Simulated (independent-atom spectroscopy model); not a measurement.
X-ray reflectivity of GaN / La / Si

Calculated: specular X-ray reflectivity by Parratt recursion with Névot-Croce roughness and Henke factors; no beam divergence or background; θ is the grazing angle of incidence, not 2θ. Photon energy 6930.3 eV; layers from the top.

```
layer  density (g/cm³)  thickness (nm)  roughness of its top (nm)
  GaN             5.69            9.33                       0.12
   La             5.99            17.8                       0.34
   Si             2.33       substrate                       0.76
```

(θ (°), log₁₀ R): (0.090, -0.01), (0.130, -0.01), (0.170, -0.01), (0.210, -0.02), (0.250, -0.03), (0.290, -0.04), (0.330, -0.08), (0.370, -0.20), (0.410, -0.54), (0.450, -0.84), (0.490, -1.13), (0.530, -1.78), (0.570, -1.92), (0.610, -1.84), (0.650, -2.15), (0.690, -2.32), (0.730, -2.06), (0.770, -2.02), (0.810, -2.25), (0.850, -2.56), (0.890, -2.54), (0.930, -2.49), (0.970, -2.69), (1.010, -3.16), (1.050, -3.26), (1.090, -3.01), (1.130, -3.03), (1.170, -3.27), (1.210, -3.32), (1.250, -3.11), (1.290, -3.05), (1.330, -3.17), (1.370, -3.41), (1.410, -3.48), (1.450, -3.42), (1.490, -3.49), (1.530, -3.74), (1.570, -3.99), (1.610, -3.88), (1.650, -3.76), (1.690, -3.82), (1.730, -3.92), (1.770, -3.88), (1.810, -3.78), (1.850, -3.78), (1.890, -3.88), (1.930, -4.02), (1.970, -4.08), (2.010, -4.09), (2.050, -4.18), (2.090, -4.34), (2.130, -4.43), (2.170, -4.38), (2.210, -4.32), (2.250, -4.34), (2.290, -4.36), (2.330, -4.34), (2.370, -4.31), (2.410, -4.33), (2.450, -4.40)

The reflectivity stays below one half from 0.41° on. Away from its ends the grid shows 10 minima deeper than 0.02 in log₁₀ R, and log₁₀ R is -4.4 at 2.45°.
